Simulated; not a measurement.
Eu (bcc (W type)), relaxed and computed with several functionals (plane waves, PAW). The one-atom cell allows only ferromagnetic order among magnetic ones; real Eu orders as a helical antiferromagnet at low temperature.

```tsv
functional	a (Å)	B₀ by P(V) fit (GPa)	spin order and moments (μB)
LDA	4.105	19.5	ferromagnetic; net 7.16 per atom; largest site about 7.2
PBE+D3(BJ)	4.267	15.4	ferromagnetic; net 7.22 per atom; largest site about 7.2
r²SCAN+D4	4.426	14.6	ferromagnetic; net 7.85 per atom; largest site about 7.8
r²SCAN	(withheld)	(withheld)	(withheld)
PBE	4.384	13.9	ferromagnetic; net 7.26 per atom; largest site about 7.3
PBEsol	4.234	16.0	ferromagnetic; net 7.21 per atom; largest site about 7.2
```

**Question.** Fill in the missing entries.

**Answer.** 
- r²SCAN, a (Å): 4.446
- r²SCAN, B₀ by P(V) fit (GPa): 14.3
- r²SCAN, spin order and moments (μB): ferromagnetic; net 7.86 per atom; largest site about 7.8

Caveat: open 4f shells can settle in a state that is not the lowest. Spin orders computed, not proven ground states: Eu, bcc (W type) with LDA ferromagnetic; Eu, bcc (W type) with PBE+D3(BJ) ferromagnetic; Eu, bcc (W type) with r²SCAN+D4 ferromagnetic; Eu, bcc (W type) with r²SCAN ferromagnetic; Eu, bcc (W type) with PBE ferromagnetic; Eu, bcc (W type) with PBEsol ferromagnetic. Relaxed far from the usual cell of the phase: Eu, bcc (W type) with LDA; Eu, bcc (W type) with PBE+D3(BJ); Eu, bcc (W type) with PBEsol. All cells were relaxed under the symmetry of their starts (and spin orders); stability against distortions was not tested throughout. No Hubbard U is applied. Spin–orbit coupling is left out wherever it is not named.

Potentials: the later of the program's two PAW sets.

The program is a plane-wave DFT code.
